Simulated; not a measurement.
LiH, in the lowest among the structures calculated here: Fm-3m (No. 225), cF8, rock salt type; a = 4.005 Å, b = 4.005 Å, c = 4.005 Å, α = 90.00°, β = 90.00°, γ = 90.00°; H 4b (0.500, 0.500, 0.500); Li 4a (0.000, 0.000, 0.000). Computed with r2SCAN (plane waves to 500 eV, PAW, scalar-relativistic). Element references, the lowest calculated here: Li (Fm-3m, not the ambient form), H (Pa-3, a generated molecular cell); gases are represented by their molecular solids.

Total energies (eV/atom, σ → 0; comparable only within this code, potentials and settings):

| phase | E (eV/atom) |
|---|---|
| LiH (Fm-3m) | -111.008 |
| Li (Fm-3m) | -205.137 |
| H (Pa-3) | -15.945 |

Task: What is the formation energy of this Fm-3m form of LiH from the elements?

Result: E_f = -111.008 − [1 × (-205.137) + 1 × (-15.945)] / 2 = -0.47 eV/atom (-0.9 eV per formula unit).

Static energies, no anion corrections, no zero-point energy. Values are rounded to 0.01 eV/atom. The compounds carry no spin polarisation.
